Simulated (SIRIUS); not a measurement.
Consider a self-consistent single point of InP (Imm2, 2 atoms in the cell; from Materials Project mp-20351, changed as shown).

```
CELL_PARAMETERS angstrom
      0.00000     2.95198     2.95198
      2.95198     0.00000     2.95198
      2.95198     2.95198     0.00000
ATOMIC_POSITIONS crystal
  In 0.00000 0.00000 0.00000
  P  0.24322 0.25677 0.24322
```

All values come from this method and carry its errors: PBE, PseudoDojo 0.5 standard norm-conserving PBE (tails mended) pseudopotentials (plane waves; SIRIUS).

SIRIUS settings:

parameters.ngridk: 8 8 8
parameters.xc_functionals: [XC_GGA_X_PBE, XC_GGA_C_PBE]
parameters.gk_cutoff: 8.367 1/bohr
parameters.pw_cutoff: 16.734 1/bohr
parameters.smearing: fermi_dirac
parameters.smearing_width: 0.000367493 Ha
potentials: PseudoDojo 0.5 standard norm-conserving PBE (tails mended) pseudopotentials
parameters.electronic_structure_method: pseudopotential
parameters.num_bands: 13
parameters.num_mag_dims: 0
parameters.num_dft_iter: 100
parameters.energy_tol: 1e-07 Ha
parameters.density_tol: 1e-06
mixer.type: anderson
mixer.beta: 0.3
mixer.use_hartree: true

### Question
Estimate, at this level of theory: gap on the k-point mesh, pressure and largest force (vector length).

### Answer
The run gave:

| Item | Result |
|---|---|
| Gap on the k-point mesh | 0.52 eV |
| Pressure | 1.88 GPa |
| Largest force (vector length) | 0.313 eV/Å |

Gaps are taken between levels on the mesh.

For comparison: a first run was changed to give this one (atom 2 moved by -0.04 angstrom along y), and from it to this one the free energy goes up by 3.1 meV/atom, the pressure moves little (1.84 to 1.88 GPa), the largest force goes from 0.000 to 0.313 eV/Å and the gap on the mesh goes from 0.591 to 0.521 eV.

The structure comes from a collection of computed structures, made at another level of theory; the collection holds predicted forms beside known ones.

Cost on one core: around 100 core-seconds (rough).

“Tails mended”: in these copies of the files the far tail of each local potential was reset to the Coulomb form.
